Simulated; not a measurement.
W2NO2:
```xyz
5
Lattice="2.7997 0.0000 0.0000 -1.3998 2.4246 0.0000 0.0000 0.0000 37.0000" Properties=species:S:1:pos:R:3 pbc="T T F"
O      0.0000     1.6164    15.7418
W      1.3998     0.8082    17.0129
N      0.0000     0.0000    18.7024
W      0.0000     1.6164    20.0321
O      0.0000     0.0000    21.2582
```
Free-standing layer in the xy plane with vacuum along z and no interaction between images.

Relaxed with r²SCAN+D4. Special points in fractions of this cell's reciprocal vectors: Γ (0.000, 0.000, 0.000); M (0.500, 0.000, 0.000); K (0.333, 0.333, 0.000).

Problem. List the band energies nearest the Fermi level at these points for plane-wave PAW r²SCAN+D4 with spin–orbit coupling.

Solution. In eV from the Fermi level; about four levels below and three above (degenerate sets whole), none deeper than 8.9 eV; points with the same levels are listed once.

| k | below | above |
|---|---|---|
| Γ | -0.46 -0.46 -0.22 -0.22 | 0.13 0.13 1.30 1.30 |
| M | -2.55 -2.55 -1.90 -1.90 | 1.93 1.93 2.97 2.97 |
| K | -0.47 -0.21 -0.07 -0.01 | 1.29 1.30 1.98 |

Space group P3m1 (M2XT2 MXene (mixed sites)-type). The layer was typed in or built on a layer type; whether it exists free-standing was not checked. The r²SCAN+D4 relaxation kept the symmetry of its start; whether a distortion lowers the energy is not shown. The workflow began spin-polarised and lost its moments. No Hubbard U is applied.

Potentials: the later of the program's two PAW sets.
